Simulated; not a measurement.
## Te3Pb4Se and its competing phases

All numbers below come from DFT PBE, scalar-relativistic, plane waves, PAW. Settings: cutoff 420 eV, Γ-centred meshes spaced at most about 0.3 Å⁻¹ (2π included), Gaussian smearing. No spin polarisation.

Formation energies are uncorrected and refer to the elements' standard structures at the same level.

Temperature and zero-point effects are left out. These runs have no spin–orbit coupling, which can matter for Pb and Te. The reference forms of Se and Te are held partly by dispersion forces, which this level lacks.

The competitors are the elements and 6 reference phases of this chemical system (from databases or known types: PbSe, Te3Se, TePb, TePb2Se, TeSe, TeSe2), relaxed at the same level; other known phases may be missing.

The candidate was reached from: Te and Se ordered on rock salt sites.

```cif
data_structure
_symmetry_space_group_name_H-M 'Pm-3m'
_symmetry_Int_Tables_number 221
_cell_length_a 6.4918
_cell_length_b 6.4918
_cell_length_c 6.4918
_cell_angle_alpha 90.000
_cell_angle_beta 90.000
_cell_angle_gamma 90.000
_cell_volume 273.58
loop_
_atom_site_label
_atom_site_type_symbol
_atom_site_symmetry_multiplicity
_atom_site_Wyckoff_symbol
_atom_site_fract_x
_atom_site_fract_y
_atom_site_fract_z
_atom_site_occupancy
Te1 Te 3 d 0.50000 0.00000 0.00000 1
Pb1 Pb 3 c 0.00000 0.50000 0.50000 1
Pb2 Pb 1 a 0.00000 0.00000 0.00000 1
Se1 Se 1 b 0.50000 0.50000 0.50000 1
```

Question: Is it stable, and against what?

Answer: Not stable. Its formation energy is -0.425 eV/atom. The lowest competing mixture at this composition is this:

```tsv
phase	space group	source	share of atoms	ΔE_f (eV/atom)
PbSe	Fm-3m (No. 225)	Materials Project	0.2500	-0.565
TePb	Fm-3m (No. 225)	textbook type	0.7500	-0.408
```

The mixture lies at -0.447 eV/atom, and the candidate lies 22 meV/atom above it (23 meV/atom from unrounded values). The candidate matches no cell in the subsets of the Crystallography Open Database and the Materials Project at hand. That margin is within the range where metastable phases are often made. Whether it is a true minimum wasn't tested by phonons.
